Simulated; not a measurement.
Computed with an electronic-structure code (plane waves, PAW, 600 eV cutoff): PBE, scalar-relativistic, no spin polarisation, 8×8×8 k-mesh, Gaussian smearing of 0.05 eV. The datasets are the program's generated set soft_2.

A compound XSe has these computed properties.

```
Space group                                           : Pm-3m (No. 221)
Conventional cell                                     : a = 4.093 Å, b = 4.093 Å, c = 4.093 Å, α = 90.00°, β = 90.00°, γ = 90.00°
Volume                                                : 34.29 Å³/atom
Band gap                                              : 1.71 eV
Smallest direct gap                                   : 1.75 eV
Bader charges                                         : X 1.39; Se -1.39 e
Formation energy from the elements (0 K, uncorrected) : -1.76 eV/atom
Bulk modulus (Birch–Murnaghan)                        : 36 GPa
Pressure derivative B0′                               : 4.4
Shear modulus (Hill)                                  : 18.1 GPa
Young's modulus                                       : 47 GPa
Poisson's ratio                                       : 0.29
Elastically stable                                    : yes
```

Sites: X on 1a, Se on 1b.

Task: Which element is X?
A. Ac
B. Fr
C. Ra
D. Th

Result: C. X is Ra, so the compound is RaSe.

This is a trial structure: the heavier alkaline earths' oxides and chalcogenides take the rock-salt structure.

Kohn–Sham gaps of semilocal functionals lie under measured ones, often by a third or more. Scalar-relativistic only: spin–orbit splittings of the heavy atoms' levels are missing.

Wall times with 2 atoms in the input, where recorded: PBE single point (8 runs), 4.7 to 25 s each; PBE elastic-constant run, 51 s. They ran on 2 threads (processor not recorded). Each time covers all that its run computed. The program was a development build.
